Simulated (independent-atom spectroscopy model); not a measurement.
## X-ray reflectivity of CdTe / SiO₂ / C / Ni / SiC

Model calculation of the specular X-ray reflectivity by Parratt recursion with Névot-Croce roughness and Henke factors; no beam divergence or background; θ is the grazing angle of incidence, not 2θ. Photon energy 17479.3 eV; layers from the top.

```
layer  density (g/cm³)  thickness (nm)  roughness of its top (nm)
 CdTe             5.79            9.96                       0.54
 SiO₂             1.87            51.3                       0.85
    C             1.95            6.84                       0.49
   Ni             7.82            8.82                       0.59
  SiC             3.21       substrate                       0.39
```

| θ (°) | log₁₀ R |
| --- | --- |
| 0.06 | -0.01 |
| 0.07 | -0.02 |
| 0.08 | -0.02 |
| 0.09 | -0.02 |
| 0.1 | -0.03 |
| 0.11 | -0.13 |
| 0.12 | -0.05 |
| 0.13 | -0.09 |
| 0.14 | -0.07 |
| 0.15 | -0.78 |
| 0.16 | -0.10 |
| 0.17 | -0.56 |
| 0.18 | -0.22 |
| 0.19 | -0.38 |
| 0.2 | -0.77 |
| 0.21 | -0.49 |
| 0.22 | -1.18 |
| 0.23 | -0.91 |
| 0.24 | -1.25 |
| 0.25 | -1.48 |
| 0.26 | -1.63 |
| 0.27 | -2.52 |
| 0.28 | -1.90 |
| 0.29 | -2.30 |
| 0.3 | -2.52 |
| 0.31 | -2.23 |
| 0.32 | -1.83 |
| 0.33 | -2.79 |
| 0.34 | -2.02 |
| 0.35 | -1.80 |
| 0.36 | -3.14 |
| 0.37 | -1.97 |
| 0.38 | -2.03 |
| 0.39 | -2.83 |
| 0.4 | -2.13 |
| 0.41 | -2.48 |
| 0.42 | -2.69 |
| 0.43 | -2.49 |
| 0.44 | -3.25 |
| 0.45 | -2.78 |
| 0.46 | -3.11 |
| 0.47 | -3.87 |
| 0.48 | -3.10 |
| 0.49 | -3.46 |
| 0.5 | -3.42 |
| 0.51 | -3.69 |
| 0.52 | -3.08 |
| 0.53 | -3.32 |
| 0.54 | -3.85 |
| 0.55 | -2.93 |
| 0.56 | -3.42 |
| 0.57 | -3.44 |
| 0.58 | -2.97 |
| 0.59 | -3.61 |
| 0.6 | -3.28 |
| 0.61 | -3.19 |
| 0.62 | -3.80 |
| 0.63 | -3.32 |
| 0.64 | -3.62 |
| 0.65 | -3.93 |

The reflectivity stays below one half from 0.19° on. Away from its ends the grid shows 20 minima deeper than 0.02 in log₁₀ R, and log₁₀ R is -3.9 at 0.65°. Above the critical angle this step would barely resolve the fastest fringes.
